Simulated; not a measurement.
Ta$_{2}$BN:
Space group R-3m, hexagonal axes (No. 166); a = 3.160 Å, b = 3.160 Å, c = 15.549 Å, α = 90.00°, β = 90.00°, γ = 120.00°

| atom | site | symmetry | x | y | z |
|---|---|---|---|---|---|
| Ta | 6c | 3m | 0.0000 | 0.0000 | 0.2524 |
| N | 3b | -3m | 0.0000 | 0.0000 | 0.5000 |
| B | 3a | -3m | 0.0000 | 0.0000 | 0.0000 |
(The calculation used a cell of 4 atoms; values per cell refer to that cell.)

Relaxed with PBEsol.

Problem. Decompose the optical modes at the zone centre into irreducible representations, and say which are infrared and Raman allowed.

Solution. Point group -3m: Γ_opt = A1g + 2A2u + Eg + 2Eu. Infrared: A2u, Eu. Raman: A1g, Eg.

Problem. Assign frequencies (DFPT, the unnamed program at the PBEsol level (PAW)).

Solution. Eg 116, A1g 189, Eu 396, A2u 487, Eu 717, A2u 725 cm⁻¹.

The start of the workflow was typed in or built on a structure type; neither database checked (COD, Materials Project) lists it. Whether it is the stable phase at ambient conditions was not checked. The cell was relaxed with PBEsol under the symmetry of its start; whether a distortion lowers the energy is not shown. No spin polarisation was allowed. As this level gives no gap, phonon frequencies hold no LO–TO term and depend on the k-mesh and smearing (Fermi–Dirac, 0.1 eV here). Scalar-relativistic: spin–orbit coupling is off unless named, which matters more the heavier the elements.

Potentials: the earlier of the program's two PAW sets. The files were generated under PBE; for other functionals the program regenerates the frozen cores, and for LDA and PBEsol the local potential too.
